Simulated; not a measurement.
## Migration: an O vacancy in rutile SnO2, 71 atoms, charge +2

Theory: DFT, PBEsol, PAW, plane waves.

Command:

```sh
dft run in.yaml --threads 4 --pin off --max-ram 61750MiB --runs-dir r --events-out ev --progress --plain --backend cuda --devices 0, --max-vram 37GiB
```

The input less its lattice and atoms:

```yaml
crystal:
  symmetry: { detect: false }
kpoints:
  mp_grid: { grid: [1, 1, 1], shift: [0.25, 0.25, 0.25] }
hamiltonian:
  xc: pbesol
total_charge: 2
scf:
  occupations: { method: fermi_dirac, width: 0.01 }
neb:
  images: 5
  f_tol: 0.06
  max_iterations: 90
  relax_end_points: true
```

First end, relaxed:

```
Sn O
1.0
     9.53809    0.00000    0.00000
     0.00000    9.53809    0.00000
     0.00000    0.00000    9.63630
Sn O
24 47
Cartesian
  9.4839 0.0520 9.6352
  0.0411 9.4946 3.1921
  0.0413 9.4948 6.4421
  0.0033 4.7579 9.6353
  0.0037 4.7760 3.2160
  0.0040 4.7763 6.4184
  4.7780 9.5326 9.6352
  4.7596 9.5319 3.2157
  4.7598 9.5321 6.4181
  4.7881 4.7478 9.6353
  4.6416 4.8936 3.0719
  4.6423 4.8943 6.5622
  2.3882 2.3720 1.6009
  2.3795 2.3729 4.8171
  2.3886 2.3722 8.0330
  2.3446 7.1912 1.5843
  2.3862 7.1496 4.8170
  2.3446 7.1912 8.0499
  7.1345 2.4013 1.6157
  7.3120 2.2241 4.8171
  7.1347 2.4015 8.0185
  7.1637 7.1472 1.6012
  7.1630 7.1563 4.8171
  7.1639 7.1475 8.0332
  1.4453 1.4649 9.6349
  1.4737 1.4589 3.2080
  1.4739 1.4591 6.4260
  1.4233 6.2485 9.6352
  1.5203 6.1896 3.2119
  1.5196 6.1906 6.4222
  6.2140 1.4875 9.6351
  6.1711 1.5456 3.2678
  6.1705 1.5468 6.3663
  6.2325 6.2222 9.6351
  6.2304 6.1594 3.2365
  6.2303 6.1605 6.3979
  3.3132 3.3039 9.6354
  3.3749 3.3059 3.2363
  3.3761 3.3059 6.3976
  3.2869 8.1130 9.6352
  3.3447 8.0168 3.2120
  3.3457 8.0161 6.4222
  8.0480 3.3223 9.6354
  7.9884 3.3659 3.2679
  7.9897 3.3654 6.3663
  8.0705 8.0910 9.6356
  8.0762 8.0625 3.2081
  8.0765 8.0626 6.4262
  0.9147 3.8255 1.6209
  0.9093 3.8200 4.8172
  0.9161 3.8265 8.0134
  0.9051 8.6300 1.5790
  0.9458 8.5894 4.8171
  0.9054 8.6303 8.0552
  5.6688 3.8667 1.6302
  5.6689 3.8667 8.0040
  5.7089 8.6193 1.6207
  5.7152 8.6260 4.8169
  5.7099 8.6206 8.0133
  3.8548 0.9216 1.6125
  3.8158 0.8931 4.8170
  3.8546 0.9212 8.0215
  3.7975 5.7389 1.5071
  3.9326 5.6036 4.8171
  3.7975 5.7389 8.1271
  8.5926 0.9436 1.6470
  8.6953 0.8412 4.8171
  8.5928 0.9439 7.9871
  8.6151 5.6817 1.6126
  8.6433 5.7206 4.8171
  8.6147 5.6815 8.0216
```

The last end differs by the jump below and was relaxed too.

Atom 36 (O) jumps. The converged band:

```
image  path length (Å)  energy (eV)  x of the mover (Å)  y (Å)  z (Å)
    0             0.00        0.000               6.230  6.161  6.398
    1             0.57        0.438               6.332  5.781  6.136
    2             1.14        1.044               6.301  5.421  5.755
    3             1.71        1.263               6.185  5.081  5.367
    4             2.24        0.954               6.069  4.680  5.128
    5             2.77        0.241               5.938  4.268  4.969
    6             3.30       -0.010               5.745  3.930  4.873
```

Highest image (3):

```xyz
71
Lattice="9.5381 0.0000 0.0000 0.0000 9.5381 0.0000 0.0000 0.0000 9.6363" Properties=species:S:1:pos:R:3 pbc="T T T"
Sn    9.5366    0.0970    0.0194
Sn    0.0002    9.5001    3.2033
Sn    9.5282    9.5002    6.4389
Sn    0.0061    4.7523    0.0001
Sn    0.0371    4.7673    3.1994
Sn    0.0277    4.7645    6.4161
Sn    4.7697    0.0045    0.0062
Sn    4.7806    9.5077    3.2254
Sn    4.7711    9.5264    6.4143
Sn    4.7991    4.7832    0.0093
Sn    4.6703    4.9070    3.1711
Sn    4.5881    4.7738    6.4860
Sn    2.4384    2.4008    1.6202
Sn    2.3548    2.3253    4.8118
Sn    2.3881    2.3598    8.0405
Sn    2.3497    7.1862    1.5834
Sn    2.3461    7.1694    4.8113
Sn    2.3572    7.1943    8.0350
Sn    7.1134    2.4052    1.6333
Sn    7.2954    2.3236    4.8424
Sn    7.1266    2.4150    8.0364
Sn    7.1890    7.1806    1.6057
Sn    7.1052    6.9820    4.7508
Sn    7.2826    7.2559    8.1503
O     1.4748    1.4845    0.0131
O     1.4587    1.4564    3.1956
O     1.4470    1.4378    6.4452
O     1.4357    6.2436    9.6151
O     1.4561    6.2503    3.1858
O     1.4722    6.2254    6.4432
O     6.2016    1.4957    0.0028
O     6.1821    1.5401    3.3007
O     6.1556    1.5770    6.3737
O     6.2576    6.2720    9.6195
O     6.1441    6.2854    3.0857
O     6.1852    5.0811    5.3671
O     3.3353    3.3146    9.6197
O     3.4047    3.2848    3.2728
O     3.3425    3.2250    6.4036
O     3.2880    8.1115    9.6295
O     3.3232    8.0436    3.2061
O     3.3085    8.0603    6.4200
O     8.0749    3.2952    0.0142
O     8.0182    3.3697    3.2586
O     8.1427    3.2575    6.4342
O     8.1384    8.1350    0.0683
O     8.0721    8.0393    3.2382
O     7.9591    7.9268    6.3886
O     0.9510    3.8334    1.6111
O     0.9336    3.8161    4.8108
O     0.9436    3.8507    8.0263
O     0.9150    8.6490    1.5915
O     0.9017    8.6046    4.8343
O     0.8485    8.6003    8.0469
O     5.6744    3.8897    1.6566
O     5.6973    3.9112    8.0229
O     5.7394    8.6661    1.6038
O     5.6793    8.5017    4.8512
O     5.7152    8.5788    8.0071
O     3.8627    0.9243    1.6252
O     3.8295    0.8719    4.8161
O     3.8628    0.9057    8.0239
O     3.7905    5.7102    1.5447
O     3.6937    5.6064    4.8141
O     3.8978    5.7931    8.0516
O     8.5811    0.9494    1.6507
O     8.6248    0.8421    4.8312
O     8.5270    0.8690    8.0078
O     8.6131    5.6736    1.6003
O     8.7169    5.7316    4.8028
O     8.5512    5.6567    8.0068
```

(1) What are the barriers forward and back?

Time: 90 s of wall time on one NVIDIA H100 with 4 processor threads, on a host shared with other runs; peak host memory 1.9 GiB.

Answers

(1) 1.263 eV forward and 1.273 eV back, at the single k point (¼, ¼, ¼) without its symmetry partners and without charge corrections. The one k point singles out an axis, so the ends can be distorted along it and jumps that symmetry makes equal can differ. 
